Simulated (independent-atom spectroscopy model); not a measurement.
**X-ray reflectivity of LiF / InP**

Calculated: specular X-ray reflectivity by Parratt recursion with Névot-Croce roughness and Henke factors; no beam divergence or background; θ is the grazing angle of incidence, not 2θ. Photon energy 17479.3 eV; layers from the top.

```
layer  density (g/cm³)  thickness (nm)  roughness of its top (nm)
  LiF             2.35            4.84                       0.88
  InP             4.81       substrate                       0.47
```

```tsv
θ (°)	log₁₀ R
0.1	-0.01
0.15	-1.01
0.2	-2.63
0.25	-3.71
0.3	-3.21
0.35	-3.19
0.4	-3.35
0.45	-3.62
0.5	-3.99
0.55	-4.47
0.6	-5.00
0.65	-5.26
0.7	-5.23
0.75	-5.24
0.8	-5.34
0.85	-5.52
0.9	-5.75
0.95	-6.00
1	-6.23
1.05	-6.42
1.1	-6.58
1.15	-6.74
1.2	-6.90
1.25	-7.09
1.3	-7.28
1.35	-7.47
1.4	-7.66
1.45	-7.86
1.5	-8.05
1.55	-8.25
1.6	-8.45
1.65	-8.65
1.7	-8.85
```

The reflectivity stays below one half from 0.15° on. Away from its ends the grid shows 2 minima deeper than 0.02 in log₁₀ R, and log₁₀ R is -8.9 at 1.7°.
